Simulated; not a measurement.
Input file for the unnamed code:

Unnamed-code input:
```yaml
crystal:
  lattice:
    - [0.0, 1.9953611133, 1.9953611133]
    - [1.9953611133, 0.0, 1.9953611133]
    - [1.9953611133, 1.9953611133, 0.0]
  atoms:
    - { symbol: Al, position: [0.0, 0.0, 0.0] }
kpoints:
  mp_grid: { grid: [18, 18, 18] }
  band_path:
    path:
      - [[0.0, 0.0, 0.0], [0.5, 0.0, 0.5], [0.625, 0.25, 0.625]]  # Γ-X-U
      - [[0.375, 0.375, 0.75], [0.0, 0.0, 0.0], [0.5, 0.5, 0.5], [0.5, 0.25, 0.75], [0.5, 0.0, 0.5]]  # K-Γ-L-W-X
    npoints: 18
hamiltonian:
  xc: r2scan
  pseudopotentials: { paw: { folder: ./paw }, kind: paw }
scf:
  n_extra_bands: 8
  convergence: { dr2_threshold: 0.0000000001 }
  occupations: { method: gaussian, width: 0.1 }
checkpoint: { write: metal.run }
output:
  forces: true
  stress: true
  eigenvalues: true
  cutoff_correction: 700 eV
  dos:
    e_range: [-15.0, 12.0]
    de: 0.05
    nscf_kmesh: { grid: [27, 27, 27] }
    projected: { site_lists: { cell: [Al] } }
```

Output (shortened):

```
Pseudopotentials: kind: paw
Pseudopotential: Al, paw, valence charge 3
Functional definition: r2SCAN
Crystal: 1 atoms, lattice volume = 15.889 Å³
Basis set: ecut = 500 eV, 411 PW (Γ), exchange–correlation on 96×96×96 points (64 copies of the dense FFT grid, shifted against one another)
Bands: 10, of which v1, the nominal top of the filled ones, is band 2 counted from 1 (1 counted from 0)
Symmetry: 48 space group operations
Space group: Fm-3m (ITA 225), of the structure as read, at distance tolerance 2.5e-5 Å
k-points: 195 of 5832
PAW frozen core: Al, regenerated for the run's functional
Initial density: superposition of atomic densities (chi_scale 0.1, normalization cell)
Initial wavefunctions: pseudopotential atomic-orbital guess
Eigensolver: davidson
Functional: x = r2scan, c = r2scan; τ floored in thin density (d = 2e-4 eV/Å³)
SCF iter   1: F=—  HF=-540.395435 eV  |F-HF|=—  |Δ(HF+E_count)|=         —  Δρ=2.59e-2  dr2=1.11e-1  dr2_τ=4.40e-3  ethr=3.10e-3  ⟨swp⟩=4.2  Hψ=13078  notcnv=0  defer=17
all-band conjugate gradients solve this SCF's bands
preconditioner: auto → none
SCF iter   2: F=—  HF=-540.406832 eV  |F-HF|=—  |Δ(HF+E_count)|=   1.14e-2  Δρ=1.36e-2  dr2=3.06e-2  dr2_τ=1.22e-4  ethr=3.10e-3  ⟨swp⟩=2.0  Hψ=4346  notcnv=0  defer=543
SCF iter   3: F=—  HF=-540.411729 eV  |F-HF|=—  |Δ(HF+E_count)|=   4.90e-3  Δρ=6.62e-4  dr2=6.70e-5  dr2_τ=5.17e-7  ethr=1.02e-3  ⟨swp⟩=2.1  Hψ=2476  notcnv=0  defer=579
SCF iter   4: F=—  HF=-540.411717 eV  |F-HF|=—  |Δ(HF+E_count)|=   1.22e-5  Δρ=1.05e-4  dr2=9.51e-7  dr2_τ=3.59e-8  ethr=2.23e-6  ⟨swp⟩=1.8  Hψ=1580  notcnv=0  defer=579
SCF iter   5: F=—  HF=-540.411718 eV  |F-HF|=—  |Δ(HF+E_count)|=   1.51e-6  Δρ=1.65e-5  dr2=4.24e-8  dr2_τ=2.20e-10  ethr=3.17e-8  ⟨swp⟩=2.0  Hψ=1661  notcnv=0  defer=579
SCF iter   6: F=—  HF=-540.411718 eV  |F-HF|=—  |Δ(HF+E_count)|=   4.07e-9  Δρ=3.77e-6  dr2=2.35e-9  dr2_τ=1.08e-11  ethr=1.41e-9  ⟨swp⟩=1.0  Hψ=1371  notcnv=0  defer=579
SCF iter   7: F=-540.411718 eV  HF=-540.411718 eV  |F-HF|=1.93e-12  |Δ(HF+E_count)|=  2.64e-10  Δρ=1.05e-7  dr2=1.16e-12  dr2_τ=2.50e-14  ethr=3.33e-12  ⟨swp⟩=7.1  Hψ=9601  notcnv=0
SCF 1 converged in 7 iterations: F = -540.411718 eV  dr2 = 1.16e-12
NSCF: frozen V_eff on 110 k-points
NSCF: frozen V_eff on 560 k-points
SCF converged after 7 iterations
Free energy (F): -540.411718 eV
Harris-Foulkes:  -540.411718 eV  (|F-HF|=1.93e-12)
Internal energy: -540.409180 eV  (E = F + TS)
E sigma→0 (E₀):  -540.410449 eV
Entropy (-TS):   -0.002538 eV (-2.538 meV/atom)
Estimated correction to a cutoff of 700 eV: -0.000182 eV
Fermi energy:    8.363302 eV
--- Per-component energies (eV) ---
  E_band       = 10.618835
  E_kinetic    = 23.246048
  E_local      = 11.396614  (includes V_loc(G=0)·N_el)
  E_nonlocal   = 9.407566
  E_hartree    = 0.122693
  E_xc         = -35.188280
  E_vxc        = -31.606817  (∫ρ·V_xc dr)
  E_paw        = -474.888105  (= ΣΔE_a)
  E_vpaw       = -3.295000  (= ΣTr[D̂ρ^β])
  E_aug_tail   = 0.000000  (compensation charges beyond the density's cutoff)
  E_vtau       = 1.225036  (kinetic-family band-sum trace: ∫τ·v_τ [+ j·A + Jᵃ·Aᵃ] dr)
  E_ewald      = -74.445609
  E_core_change = -0.060108  (= ΣΔE_core)
  E_smearing   = -0.002538  (= −TS)
  E_closure    = 0.000000  (closes the sum)
  Σ components = -540.411718   (vs F -540.411718, Δ=0.00e0)
  [band-id]    e_kinetic+e_local+e_nonlocal+2·e_hartree+e_vxc+e_vpaw+e_augmentation_tail+e_vtau = 10.618835   (vs E_band 10.618835, Δ=2.47e-7)
--- Forces (eV/Å), atoms counted from 1 ---
  atom   1  Al     0.00000000     0.00000000     0.00000000
  max |Σ_I F_I| component: 0.0 eV/Å
--- Stress (GPa, compression-positive) ---
       -0.000301       0.000000       0.000000
        0.000000      -0.000301       0.000000
        0.000000       0.000000      -0.000301
  P = ⅓ Tr σ = -0.0003 GPa (-0.003 kbar)
  The stress holds the Pulay correction. Without it, at fixed plane waves, as pw.x and ABINIT print it: P = -0.0054 GPa
  The stress includes an estimate of the error left by incomplete SCF convergence (largest component  0.0000 GPa …
--- Band table (eV; the first three rows and the last of 195) ---
  k-point 0: bands = ["-3.7423", "21.8402", "21.8402", "21.8402", "24.1300", "24.1300", "24.1300", "26.0320", "29.1990", "29.1990"]
  k-point 1: bands = ["-3.6511", "20.3403", "21.5970", "21.5970", "24.5177", "24.5177", "24.5672", "27.0229", "28.6992", "28.6992"]
  k-point 2: bands = ["-3.3778", "17.9732", "21.1333", "21.1333", "24.5377", "25.3944", "25.3944", "27.6245", "27.6245", "29.2293"]
  k-point 194: bands = ["6.8901", "7.8952", "8.2040", "10.2700", "24.0097", "25.8399", "26.9405", "29.0213", "37.2315", "42.6680"]
  band table: 10 of 10 bands, residual norms ≤ 1.0e-3 eV
```

Cost: about 10 core-seconds (a rough figure) on shared cores.

The cell was relaxed with r²SCAN under the symmetry of its start.

Potentials: the earlier of the program's two PAW sets. The files were generated under PBE; for other functionals the program regenerates the frozen cores, and for LDA and PBEsol the local potential too.

The unnamed code is a plane-wave DFT program.
